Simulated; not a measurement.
ZrSi:
```xyz
4
Lattice="1.8864 -4.9799 0.0000 1.8864 4.9799 0.0000 0.0000 0.0000 3.7695" Properties=species:S:1:pos:R:3 pbc="T T T"
Zr     1.8864    -1.4456     2.8272
Zr     1.8864     1.4456     0.9424
Si     1.8864    -4.1971     2.8272
Si     1.8864     4.1971     0.9424
```

Relaxed with PBE. Special points in fractions of this cell's reciprocal vectors: Γ (0.000, 0.000, 0.000); Y (-0.500, 0.500, 0.000); C0 (-0.286, 0.714, 0.000); Σ0 (0.286, 0.286, 0.000); Z (0.000, 0.000, 0.500); A0 (0.286, 0.286, 0.500); E0 (-0.286, 0.714, 0.500); T (-0.500, 0.500, 0.500); S (0.000, 0.500, 0.000); R (0.000, 0.500, 0.500).

List the band energies nearest the Fermi level at these points for DFT-PBE with PAW potentials.

In eV from the Fermi level; about four levels below and three above (degenerate sets whole), none deeper than 8.9 eV; points with the same levels are listed once.

| k | below | above |
|---|---|---|
| Γ | -2.58 -2.58 -2.47 -0.79 | 0.43 0.45 1.09 |
| Y | -2.89 -2.29 -2.15 -1.81 | 0.41 1.06 1.14 |
| C0 | -3.25 -2.49 -1.09 -0.48 | 0.18 0.76 1.39 |
| Z | -2.62 -2.62 -2.03 -2.03 | 2.61 2.61 2.83 2.83 |
| A0 | -2.90 -2.90 -1.32 -1.32 | 1.72 1.72 3.22 3.22 |
| T | -1.98 -1.98 -1.25 -1.25 | 0.58 0.58 1.42 1.42 |
| S | -3.53 -2.59 -1.34 -0.47 | 0.49 0.94 2.18 |
| R | -3.18 -3.18 -1.37 -1.37 | 2.42 2.42 3.27 3.27 |

Space group Cmcm. The first step of the workflow began from a Materials Project structure, measured or hypothetical; the Crystallography Open Database files this formula in space group No. 63, but the cells were not matched. Its standing as an ambient phase is unchecked. The cell was relaxed with PBE under the symmetry of its start; whether a distortion lowers the energy is not shown. No spin polarisation was allowed. Spin–orbit coupling is left out wherever it is not named.

Potentials: the later of the program's two PAW sets.
